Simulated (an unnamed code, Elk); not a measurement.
**Core holes on W in elemental W**

```xyz
2
Lattice="3.1844 0.0000 0.0000 0.0000 3.1844 0.0000 0.0000 0.0000 3.1844" Properties=species:S:1:pos:R:3 pbc="T T T"
W     0.0000    0.0000    0.0000
W     1.5922    1.5922    1.5922
```

The cell is held at a set volume and isn't relaxed, so it needn't be at zero pressure.

All numbers are PBEsol results (scalar-relativistic) from Elk 11.2.3 (with local patches), with a Γ-centred 8×8×8 k mesh, Fermi–Dirac smearing of 0.082 eV, R·Kmax = 7, lmax = 8, sphere radii W 2.47 bohr, no spin polarisation. Methods: all-electron APW+lo with Dirac cores.

Spin–orbit coupling is left out of the bands (the Dirac cores keep it), which matters for the heavy atoms. Elk's basis wasn't converged run by run.

Part or all of an electron is taken from a core state of atom 1 (W) and put into the lowest empty bands, so the cell stays neutral. The hole repeats at 3.2 Å and is shared by both spins, which makes its energy higher than that of a spin-polarised hole, most of all for deep s shells.

PAW puts the pressure of this cell at -8.61 GPa.

```csv
hole,ground-state level below the Fermi level (eV),ΔE per electron (eV),level below the new Fermi level (eV),valence charge drawn into the sphere (e)
0.25 in 2p3/2,10086.31,10111.92,10138.64,0.277
0.50 in 2p3/2,10086.31,10138.07,10191.03,0.558
1.00 in 2p3/2,10086.31,10190.58,10296.33,?
```

Problem. Fill in "valence charge drawn into the sphere (e)" for the row "1.00 in 2p3/2".

Solution. 1.121.

Problem. Which two entries should agree by Slater's transition-state argument, and do they?

Solution. The level at half a hole and the energy of the whole hole: 10191.03 against 10190.58 eV, a difference of 0.45 eV. The whole hole costs 104.3 eV more than the depth of the ground-state level.

Problem. What does the unnamed code give on PAW files with a hole dataset, in the same cell and mesh (cutoff 420 eV, files made under PBE, valence with spin)?

Solution. 4f 32.41 eV, 4d 238.02 eV, 3d 1820.22 eV, 2p 10641.25 eV. For p, d and f shells these are weighted means of the spin–orbit lines, which lie above the line of higher j. The two programs treat the hole's spin and the core's relativity in different ways, so their absolute values needn't agree.

Problem. Replace the atom by Re (the equivalent core). How alike is the screening?

Solution. The sphere gains 1.110 e over the ground state, against 1.121 e of valence charge with the whole hole.

The d density of states in the atom's sphere (states/eV, from each run's Fermi level), which dipole absorption from the hole's shell reaches:

```
E (eV)  ground state  whole hole    Z+1
  -1.0         0.287       0.237  0.236
  -0.5         0.204       0.327  0.330
   0.0         0.248       0.605  0.602
   0.5         0.445       0.990  0.981
   1.0         0.690       1.310  1.221
   1.5         0.908       1.631  1.702
   2.0         0.912       0.898  0.960
   2.5         1.049       0.460  0.461
   3.0         1.620       0.384  0.383
   3.5         0.834       0.315  0.317
   4.0         0.444       0.226  0.231
   4.5         0.390       0.202  0.203
   5.0         0.306       0.194  0.198
   5.5         0.233       0.166  0.170
   6.0         0.240       0.150  0.156
   6.5         0.209       0.151  0.152
   7.0         0.183       0.140  0.138
   7.5         0.185       0.065  0.058
   8.0         0.166       0.022  0.029
   8.5         0.071       0.089  0.097
   9.0         0.040       0.162  0.164
   9.5         0.118       0.186  0.176
```

Wall times with 2 atoms in the input: unnamed code (2 runs), 4.6 to 11 s each. They ran on one thread of Intel Xeon Platinum 8488C (Sapphire Rapids). Each time covers all that its run computed. The hosts were shared, so the times are rough. The unnamed code was a development build.
